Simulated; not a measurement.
Phonons of a relaxed structure of CoSi₂ by density-functional perturbation theory (low response-accuracy setting, no LO–TO term) at Γ and zone-boundary points with q components 0 or ½ of the primitive reciprocal vectors. Level of theory: r2SCAN (plane waves to 500 eV, PAW, scalar-relativistic). Γ-centred k-mesh 12×12×12, Fermi–Dirac smearing 0.05 eV. The values are rounded to 5 cm⁻¹; in metals and narrow-gap cells they move by 10 % and more with mesh and smearing.

```
CELL_PARAMETERS angstrom
      0.00000     2.65746     2.65746
      2.65746     0.00000     2.65746
      2.65746     2.65746     0.00000
ATOMIC_POSITIONS crystal
  Co 0.00000 0.00000 0.00000
  Si 0.25000 0.25000 0.25000
  Si 0.75000 0.75000 0.75000
```

Space group Fm-3m (No. 225), AFLOW prototype AB2_cF12_225_a_c (C1, as in CaF2).

Question: Is this structure dynamically stable at those wavevectors?

Answer: No instability shows at these points (nothing beyond 15i cm⁻¹, the threshold used here). Other wavevectors were not sampled, so this does not prove stability.

Question: Give the phonon wavenumbers.

Answer: 
| q | wavenumbers (cm⁻¹; i marks imaginary) |
|---|---|
| Γ | 0 (×3), 340 (×3), 350 (×3) |
| L (½, 0, 0) | 125 (×2), 315, 325 (×2), 350, 365, 370 (×2) |
| X (½, ½, 0) | 200 (×2), 270, 285 (×2), 300, 390 (×2), 390 (a separate mode) |

No spin polarisation in the result: the relaxation began with a moment of 3 μB on Co and ended non-magnetic. The odd number of electrons in the primitive cell calls for no moment in a metal.
